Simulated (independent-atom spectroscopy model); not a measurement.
**X-ray reflectivity of Al₂O₃ / SiO₂**

Model calculation of the specular X-ray reflectivity by Parratt recursion with Névot-Croce roughness and Henke factors; no beam divergence or background; θ is the grazing angle of incidence, not 2θ. Photon energy 17479.3 eV; layers from the top.

| layer | density (g/cm³) | thickness (nm) | roughness of its top (nm) |
| --- | --- | --- | --- |
| Al₂O₃ | 3.59 | 7.31 | 0.51 |
| SiO₂ | 2.2 | substrate | 0.23 |

(θ (°), log₁₀ R): (0.100, -0.09), (0.150, -0.89), (0.200, -1.54), (0.250, -2.32), (0.300, -3.21), (0.350, -3.15), (0.400, -3.08), (0.450, -3.27), (0.500, -3.73), (0.550, -4.53), (0.600, -4.62), (0.650, -4.28), (0.700, -4.28), (0.750, -4.57), (0.800, -5.23), (0.850, -6.44), (0.900, -5.39), (0.950, -5.17), (1.000, -5.29), (1.050, -5.72), (1.100, -6.81), (1.150, -6.56), (1.200, -6.04), (1.250, -5.99), (1.300, -6.22), (1.350, -6.70), (1.400, -7.08), (1.450, -6.81), (1.500, -6.67), (1.550, -6.76), (1.600, -7.00), (1.650, -7.26), (1.700, -7.32), (1.750, -7.27), (1.800, -7.30), (1.850, -7.42), (1.900, -7.59), (1.950, -7.70), (2.000, -7.75), (2.050, -7.80)

The reflectivity stays below one half from 0.15° on. Away from its ends the grid shows 6 minima deeper than 0.02 in log₁₀ R, and log₁₀ R is -7.8 at 2.05°.
